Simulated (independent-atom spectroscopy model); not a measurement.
Simulated ion backscattering from a thin film (Rutherford cross sections with L'Ecuyer screening, mean atomic weights, no energy loss or resonances); ideal resolution, and atoms about as light as the ion give no peak. Conditions: 2 MeV ⁴He ions, scattering angle 160°.

**Question.** Which composition gives this spectrum?

```tsv
energy (keV)	relative intensity
742	12.9
1356	12.7
1507	100.0
```

In this model the signal per atom, relative to the largest, is 0.0918 for the peak at 742, 0.635 for the peak at 1356, 1.00 for the peak at 1507.

A. Ca₂MnO₄
B. Ca₃MnO₄
C. CaMn₃O₄
D. CaMn₅O₇

**Answer.** D. Assignments: 742 O, 1356 Ca, 1507 Mn. Intensity over signal per atom gives O 12.9/0.0918 ≈ 140, Ca 12.7/0.635 ≈ 20, Mn 100.0/1.00 ≈ 100, in the ratio 7 : 1 : 5.
